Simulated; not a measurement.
The relaxed structure here is a generated cell of Zr: the first start was made by placing the elements on the sites of a structure type, and the end was not matched to a known phase here, so it may be hypothetical. Known forms of Zr include space group No. 194.

The end point of a relaxation of Zr. Space group I4/mmm (No. 139), AFLOW prototype A_tI2_139_a (A_a). All values below come from PBE (plane waves to 420 eV, PAW, scalar-relativistic).

```xyz
1
Lattice="-1.9010 1.9010 1.5845 1.9010 -1.9010 1.5845 1.9010 1.9010 -1.5845" Properties=species:S:1:pos:R:3 pbc="T T T"
Zr     0.0000     0.0000     1.5845
```

- Volume per atom: 22.90 Å³
- Density: 6.61 g/cm³
- Band gap: no gap (metallic)
- Density of states at the Fermi level: about 1.6 states/eV/atom (0.05 eV Fermi–Dirac broadening, 19×19×19 k-mesh)
- Shortest distances: Zr–Zr 3.12 Å
- k-mesh: 19×19×19

Band energies at high-symmetry points (eV from the Fermi level; labels of this space group; no spin-orbit coupling), from −5 eV up to 1.7 eV:

```
point          energies
-----  ----------------
Γ                 -0.01
X       -2.86 0.81 0.93
M           -2.82 -2.46
Z           -2.53 -1.93
Z0          -2.53 -1.93
P      -0.94 -0.94 0.06
N           -2.86 -1.26
```

No spin polarisation in the result.

The run could not lose the symmetry of its start, so the end can be a saddle point.

It was reached from a disturbed copy of a Pm-3m (No. 221) cell (AFLOW prototype A_cP1_221_a (A_h)), against which it lies -0.81 eV/atom.
